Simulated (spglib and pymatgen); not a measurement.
## YAs: one structure

```yaml
crystal:
  lattice:
    - [0.00000, 2.91294, 2.91294]
    - [2.91294, 0.00000, 2.91294]
    - [2.91294, 2.91294, 0.00000]
  atoms:
    - { symbol: Y, position: [0.00000, 0.00000, 0.00000] }
    - { symbol: As, position: [0.50000, 0.50000, 0.50000] }
```

**Question.** Give the reciprocal lattice vectors (with 2π) and the volume of the Brillouin zone.

**Answer.** rows in 1/Å:
```
-1.0785   1.0785   1.0785
 1.0785  -1.0785   1.0785
 1.0785   1.0785  -1.0785
```

Zone volume 5.018 Å⁻³.

**Question.** How many irreducible k-points remain of a Γ-centred 10×10×10 mesh, with time reversal?

**Answer.** 47 of 1000.

**Question.** Which high-symmetry points and path would a band plot use?

**Answer.** Several could match; the one computed here: the path of Hinuma et al. (seekpath, lattice type cF2): Γ–X, X–U, K–Γ, Γ–L, L–W, W–X.

```csv
point,k1,k2,k3
Γ,0.0000,0.0000,0.0000
X,0.5000,0.0000,0.5000
U,0.6250,0.2500,0.6250
K,0.3750,0.3750,0.7500
L,0.5000,0.5000,0.5000
W,0.5000,0.2500,0.7500
```

Coordinates from mp-933 of the Materials Project (computed, not measured). Worked out with spglib and pymatgen to 0.01 Å.
